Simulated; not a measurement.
An input:

Input:
```yaml
crystal:
  lattice:
    - [7.6734151127, 0.0, 0.0]
    - [-3.8367075564, 6.6453724214, 0.0]
    - [0.0, 0.0, 4.1361661379]
  atoms:
    - { symbol: La, position: [0.6666666667, 0.3333333333, 0.0] }
    - { symbol: La, position: [0.3333333333, 0.6666666667, 0.0] }
    - { symbol: Zn, position: [0.7111973378, 0.0, 0.5] }
    - { symbol: Zn, position: [0.2888026622, 0.2888026622, 0.5] }
    - { symbol: Zn, position: [0.0, 0.7111973378, 0.5] }
    - { symbol: Zn, position: [0.1873127588, 0.0, 0.0] }
    - { symbol: Zn, position: [0.8126872412, 0.8126872412, 0.0] }
    - { symbol: Zn, position: [0.0, 0.1873127588, 0.0] }
    - { symbol: Ge, position: [0.3769817708, 0.0, 0.5] }
    - { symbol: Ge, position: [0.6230182292, 0.6230182292, 0.5] }
    - { symbol: Ge, position: [0.0, 0.3769817708, 0.5] }
kpoints:
  mp_grid: { grid: [6, 6, 10] }
hamiltonian:
  xc: r2scan
  pseudopotentials: { kind: paw }
scf:
  occupations: { method: gaussian, width: 0.05 }
relax:
  f_tol: 0.01
  max_steps: 60
  cell: { stress_tol: 0.015 }
output: { eigenvalues: true }
```

How many symmetry operations and irreducible k-points will the run report?

12 operations, 42 of 360 k-points.

With a cutoff of 500 eV, how many plane waves at Γ?

5331.

It took around 13 core-minutes (rough) on shared server cores.

Space group P-62m. The first step of the workflow began from a Materials Project structure, measured or hypothetical; the Crystallography Open Database files this formula in space group No. 189, but the cells were not matched. Its standing as an ambient phase is unchecked. The r²SCAN relaxation kept the symmetry of its start; its stability against distortions is not shown here. Scalar-relativistic: spin–orbit coupling is off unless named, which matters more the heavier the elements.

Potentials: the later of the program's two PAW sets.

The program is a plane-wave DFT code.
